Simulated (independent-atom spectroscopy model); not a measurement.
# CaAu₅: X-ray fluorescence

Material: CaAu₅, density 14.659 g/cm³ (from a cell in the Crystallography Open Database). Calculated with the Sherman equation for a thick sample under monochromatic light: primary fluorescence only, ideal detector. Only a fixed set of main lines is modelled (Kα, Kβ; from Sc Lℓ, Lη, Lα, Lβ1-4,6,15, Lγ1-3; from Gd Mα and Mβ, which are rough), and Siegbahn partners within 80 eV are merged at their weighted mean. Lines under 1 keV or 0.3 % are left out.

Conditions: 17.479 keV photons, incidence 45°, take-off 45° from the surface.

```
energy (keV)  assignment  relative intensity  depth (μm)
       2.121    Au Mα1,2                 3.3        0.44
       2.203       Au Mβ                 2.1        0.47
       8.494       Au Lℓ                 4.6         1.7
       9.628      Au Lα2                11.2         2.0
       9.713      Au Lα1               100.0         2.1
      10.309       Au Lη                 1.8         2.2
      11.160      Au Lβ6                 1.6         2.5
      11.205      Au Lβ4                 6.8         2.5
      11.443      Au Lβ1                76.4         2.5
      11.583   Au Lβ2,15                25.7         2.6
      11.610      Au Lβ3                 8.1         2.6
      13.382      Au Lγ1                11.9         2.0
      13.709      Au Lγ2                 1.4         2.1
      13.807      Au Lγ3                 1.5         1.7
```

The depth is the 1/e sampling depth of each line in this geometry.

No peak is listed for Ca: its lines are not excited, lie outside the range or fall under the cut.
